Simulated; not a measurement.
Input file for the unnamed code:

Unnamed-code input:
```yaml
crystal:
  lattice:
    - [0.0, 2.5318795703, 2.5318795703]
    - [2.5318795703, 0.0, 2.5318795703]
    - [2.5318795703, 2.5318795703, 0.0]
  atoms:
    - { symbol: Li, position: [0.0, 0.0, 0.0] }
    - { symbol: Cl, position: [0.5, 0.5, 0.5] }
kpoints:
  mp_grid: { grid: [9, 9, 9] }
  band_path:
    path:
      - [[0.0, 0.0, 0.0], [0.5, 0.0, 0.5], [0.625, 0.25, 0.625]]  # Γ-X-U
      - [[0.375, 0.375, 0.75], [0.0, 0.0, 0.0], [0.5, 0.5, 0.5], [0.5, 0.25, 0.75], [0.5, 0.0, 0.5]]  # K-Γ-L-W-X
      - [VBM, CBM]
    npoints: 18
basis: { xc_grid: 2 }
hamiltonian:
  xc: pbesol
  pseudopotentials: { kind: paw }
scf:
  n_extra_bands: 8
  convergence: { dr2_threshold: 0.0000000001 }
  occupations: { method: fixed }
checkpoint: { write: static.run }
output:
  forces: true
  stress: true
  eigenvalues: true
  cutoff_correction: 700 eV
  dos:
    e_range: [-15.0, 12.0]
    de: 0.05
    nscf_kmesh: { grid: [14, 14, 14] }
    projected: { site_lists: { cell: [Cl, Li] } }
```

Output (shortened):

```
Pseudopotentials: kind: paw
Pseudopotential: Li, paw, valence charge 3
Pseudopotential: Cl, paw, valence charge 7
Functional definition: PBEsol
Crystal: 2 atoms, lattice volume = 32.461 Å³
Basis set: ecut = 420 eV, 609 PW (Γ), exchange–correlation on 48×48×48 points (8 copies of the dense FFT grid, shifted against one another)
Bands: 13, of which v1, the nominal top of the filled ones, is band 5 counted from 1 (4 counted from 0)
Symmetry: 48 space group operations
Space group: Fm-3m (ITA 225), of the structure as read, at distance tolerance 3.2e-5 Å
k-points: 35 of 729
PAW frozen core: Cl, regenerated for the run's functional, and the local potential with it
Initial wavefunctions: pseudopotential atomic-orbital guess
Eigensolver: davidson
Functional: x = pbesol(κ = 0.804, μ = 0.12345679012345678), c = pbesol(β = 0.046)
SCF iter   1: F=—  HF=-1267.483947 eV  |F-HF|=—  |Δ(HF+E_count)|=         —  Δρ=4.01e-3  dr2=6.92e-3  ethr=1.77e-3  ⟨swp⟩=5.1  Hψ=2416  notcnv=0  defer=195
all-band conjugate gradients solve this SCF's bands
preconditioner: auto → none
SCF iter   2: F=—  HF=-1267.481445 eV  |F-HF|=—  |Δ(HF+E_count)|=   2.50e-3  Δρ=1.19e-3  dr2=2.25e-4  ethr=6.92e-5  ⟨swp⟩=3.0  Hψ=936  notcnv=0  defer=206
SCF iter   3: F=—  HF=-1267.481376 eV  |F-HF|=—  |Δ(HF+E_count)|=   6.86e-5  Δρ=4.41e-4  dr2=3.75e-5  ethr=2.25e-6  ⟨swp⟩=2.0  Hψ=559  notcnv=0  defer=202
SCF iter   4: F=—  HF=-1267.481394 eV  |F-HF|=—  |Δ(HF+E_count)|=   1.73e-5  Δρ=4.50e-5  dr2=3.57e-7  ethr=3.75e-7  ⟨swp⟩=2.0  Hψ=381  notcnv=0  defer=117
SCF iter   5: F=—  HF=-1267.481392 eV  |F-HF|=—  |Δ(HF+E_count)|=   2.23e-6  Δρ=3.15e-6  dr2=3.89e-9  ethr=3.57e-9  ⟨swp⟩=2.8  Hψ=562  notcnv=0  defer=109
SCF iter   6: F=-1267.481392 eV  HF=-1267.481392 eV  |F-HF|=2.71e-11  |Δ(HF+E_count)|=  8.48e-11  Δρ=3.12e-7  dr2=1.63e-11  ethr=1.00e-12  ⟨swp⟩=7.4  Hψ=2685  notcnv=0
SCF 1 converged in 6 iterations: F = -1267.481392 eV  dr2 = 1.63e-11
NSCF: frozen V_eff on 16 k-points
NSCF: frozen V_eff on 16 k-points
NSCF: frozen V_eff on 16 k-points
NSCF: frozen V_eff on 1 k-points
NSCF: frozen V_eff on 5 k-points
NSCF: frozen V_eff on 8 k-points
NSCF: frozen V_eff on 8 k-points
NSCF: frozen V_eff on 8 k-points
NSCF: frozen V_eff on 8 k-points
NSCF: frozen V_eff on 4 k-points
NSCF: frozen V_eff on 2 k-points
NSCF: frozen V_eff on 129 k-points
NSCF: frozen V_eff on 104 k-points
SCF converged after 6 iterations
Free energy (F): -1267.481392 eV
Harris-Foulkes:  -1267.481392 eV  (|F-HF|=2.71e-11)
Internal energy: -1267.481392 eV  (E = F + TS)
E sigma→0 (E₀):  -1267.481392 eV
Estimated correction to a cutoff of 700 eV: -0.000425 eV
Fermi energy:    1.995883 eV
--- Per-component energies (eV) ---
  E_band       = -99.669943
  E_kinetic    = 183.541377
  E_local      = -316.111482  (includes V_loc(G=0)·N_el)
  E_nonlocal   = -4.175193
  E_hartree    = 91.156551
  E_xc         = -117.274387
  E_vxc        = -136.075877  (∫ρ·V_xc dr)
  E_paw        = -661.524376  (= ΣΔE_a)
  E_vpaw       = -9.161951  (= ΣTr[D̂ρ^β])
  E_aug_tail   = 0.000103  (compensation charges beyond the density's cutoff)
  E_ewald      = -443.172417
  E_core_change = 0.078432  (= ΣΔE_core)
  E_smearing   =  0.000000  (= −TS)
  E_closure    = 0.000000  (closes the sum)
  Σ components = -1267.481392   (vs F -1267.481392, Δ=0.00e0)
  [band-id]    e_kinetic+e_local+e_nonlocal+2·e_hartree+e_vxc+e_vpaw+e_augmentation_tail = -99.669920   (vs E_band -99.669943, Δ=2.33e-5)
--- Forces (eV/Å), atoms counted from 1 ---
  atom   1  Li     0.00000000     0.00000000     0.00000000
  atom   2  Cl     0.00000000     0.00000000     0.00000000
  max |Σ_I F_I| component: 0.0 eV/Å
--- Stress (GPa, compression-positive) ---
        0.011203       0.000000       0.000000
        0.000000       0.011203       0.000000
        0.000000       0.000000       0.011203
  P = ⅓ Tr σ = 0.0112 GPa (0.112 kbar)
  The stress holds the Pulay correction. Without it, at fixed plane waves, as pw.x and ABINIT print it: P = 0.0082 GPa
  The stress includes an estimate of the error left by incomplete SCF convergence (largest component -0.0001 GPa).
--- Band table (eV; the first three rows and the last of 35) ---
  k-point 0: bands = ["-40.7760", "-11.5382", "1.9959", "1.9959", "1.9959", "8.3475", "13.6686", "13.6686", "13.6686", "16.3374", "16.3374", "16.6565", "16.6565"]
  k-point 1: bands = ["-40.7756", "-11.4719", "1.5336", "1.9598", "1.9598", "8.7391", "13.0338", "13.6798", "13.6798", "14.9912", "14.9912", "17.0278", "18.7052"]
  k-point 2: bands = ["-40.7745", "-11.2958", "0.5474", "1.8728", "1.8728", "9.1703", "12.7666", "12.7968", "12.7968", "15.4099", "15.4099", "17.5206", "21.2400"]
  k-point 34: bands = ["-40.7713", "-10.6552", "-0.4709", "-0.1092", "0.9205", "11.3311", "11.7720", "11.9502", "13.2061", "17.4583", "18.1830", "20.2659", "21.4111"]
  band table: 13 of 13 bands, residual norms ≤ 1.0e-3 eV
```

Cost: very roughly 6 core-seconds on shared cores.

The PBEsol relaxation kept the symmetry of its start.

Potentials: the later of the program's two PAW sets.

The unnamed code is a plane-wave DFT program.
